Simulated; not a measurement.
Starting cell, PbS (rock salt):

```
CELL_PARAMETERS angstrom
      0.00000     5.84567     5.84567
      2.92284     2.92284     5.84567
      2.92284     2.92284     0.00000
ATOMIC_POSITIONS crystal
  Pb 0.00000 0.00000 0.00000
  Pb 0.50000 0.00000 0.00000
  S  0.00000 0.50000 0.50000
  S  0.50000 0.50000 0.50000
```

The atoms are displaced by Q × the pattern below (from a DFPT mode at X = (0.5, 0.5, 0.0), largest move 1; Q in Å), at fixed cell. It is one choice among 2 degenerate patterns. (q is in reciprocal vectors of the primitive cell; the cell shown is doubled to hold the pattern.)

```tsv
atom	x	y	z
Pb1	0.000	-1.000	0.000
Pb2	0.000	1.000	0.000
S3	0.000	0.510	0.000
S4	0.000	-0.510	0.000
```

The numbers are results of LDA (plane waves to 420 eV, PAW, scalar-relativistic), not measurements. k mesh 14×14×14 (Γ-centred), Fermi-Dirac smearing 0.05 eV. The energy includes the smearing's −TS. PbS was relaxed with its symmetry unable to fall. Spin-orbit coupling is left out, though Pb is heavy. The relaxation of PbS began in Pnma and ended in this group. ΔE is measured from the undisplaced structure.

Question: Predict the ΔE (meV/cell) at Q (Å) = -0.180, -0.120, -0.090, -0.060, 0.030, 0.180.

Answer: 
```csv
Q (Å),ΔE (meV/cell)
-0.180,47.8
-0.120,20.9
-0.090,11.7
-0.060,5.2
0.030,1.3
0.180,47.8
```

(For displaced atoms, the force is minus the slope of the energy, and its curvature is a force constant, which sets phonon frequencies.)
